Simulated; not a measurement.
Relaxed PbI2 (CdI2 type):

```
CELL_PARAMETERS angstrom
      9.11802     0.00000     0.00000
     -2.27951     3.94822     0.00000
      0.00000     0.00000     6.97266
ATOMIC_POSITIONS crystal
  Pb 0.00000 0.00000 0.00000
  Pb 0.50000 0.00000 0.00000
  I  0.16667 0.66667 0.27094
  I  0.66667 0.66667 0.27094
  I  0.33333 0.33333 0.72906
  I  0.83333 0.33333 0.72906
```

Scan: atom 6 (I, nearest neighbour Pb at 3.240 Å; its periodic images, 4.6 Å or more away, move with it) is displaced along Cartesian [111], direction (0.577, 0.577, 0.577) in Cartesian axes, by s. The other atoms stay.

The numbers are results of PBE-D3(BJ) (plane waves to 420 eV, PAW, scalar-relativistic), not measurements. k mesh 7×7×4 (Γ-centred), Fermi-Dirac smearing 0.05 eV. The energy includes the smearing's −TS. PbI2 was relaxed with its symmetry unable to fall. Spin-orbit coupling is left out, though I and Pb are heavy. The zero of ΔE is the undisplaced structure.

| s (Å) | ΔE (meV/cell) |
|---|---|
| -0.320 | 110.6 |
| -0.256 | 72.9 |
| -0.192 | 42.3 |
| -0.128 | 19.4 |
| -0.064 | 5.0 |
| 0.000 | 0.0 |
| 0.064 | 5.3 |
| 0.128 | 21.9 |
| 0.192 | 51.1 |
| 0.256 | 94.0 |
| 0.320 | 152.0 |

### Question
What force constant k = d²E/ds² at s = 0 does the table give?

### Answer
2.5 eV/Å². It is the second difference of the nearest points, corrected with the next pair.

### Question
With k = 2.52 eV/Å² from the forces, is the well harmonic out to s = 0.320 Å?

### Answer
½ks² = 128.8 meV/cell against the computed 152.0 meV/cell, so the well is stiffer than harmonic there.

(A displaced cell: forces are minus the slopes of the energy, force constants its curvatures, and phonons follow from these.)
